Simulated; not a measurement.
Consider the following.

LaAlO3 (cubic perovskite)

```
LaAlO3
1.0
    7.57389     0.00000     0.00000
    3.78694     3.78694     0.00000
    3.78694     0.00000     3.78694
La Al O
2 2 6
Direct
  0.00000   0.00000   0.00000
  0.50000   0.00000   0.00000
  0.75000   0.50000   0.50000
  0.25000   0.50000   0.50000
  0.50000   0.50000   0.50000
  0.00000   0.50000   0.50000
  0.00000   0.50000   0.00000
  0.50000   0.50000   0.00000
  0.00000   0.00000   0.50000
  0.50000   0.00000   0.50000
```

The atoms are displaced by Q × the pattern below (from a DFPT mode at R = (0.5, 0.5, 0.5), largest move 1; Q in Å), at fixed cell. It is one choice among 3 degenerate patterns. (q is in reciprocal vectors of the primitive cell; the cell shown is doubled to hold the pattern.)

| atom | x | y | z |
|---|---|---|---|
| O7 | 0.000 | 1.000 | 0.000 |
| O8 | 0.000 | -1.000 | 0.000 |
| O9 | 0.000 | 0.000 | -1.000 |
| O10 | 0.000 | 0.000 | 1.000 |

Atoms not listed stay in place.

All values below come from r2SCAN (plane waves to 500 eV, PAW, scalar-relativistic). k mesh 9×9×9 (Γ-centred), Fermi-Dirac smearing 0.05 eV. The energy includes the smearing's −TS. LaAlO3 is run without spin polarisation. LaAlO3 was relaxed with its symmetry unable to fall. This is a high-temperature form of LaAlO3. The zero of ΔE is the undisplaced structure.

The scan covers Q from -0.440 to 0.440 Å in 13 points.

Problem. Which space group does the distorted structure have?

Solution. I4/mcm (No. 140), lowered from Pm-3m.

Problem. Is this a single well or a double well?

Solution. A double well: the undisplaced structure is a maximum between two minima.

Problem. By a smooth curve through the points, how far does the most displaced atom move to reach the deepest minimum?

Solution. 0.18 Å from zero.

Problem. What is the energy change at Q = 0.440 Å?

Solution. 404.7 meV/cell.

Problem. By a smooth curve, how deep is the well, measured from the undisplaced structure?

Solution. 20.8 meV/cell, cell held fixed.

(For displaced atoms, the force is minus the slope of the energy, and its curvature is a force constant, which sets phonon frequencies.)
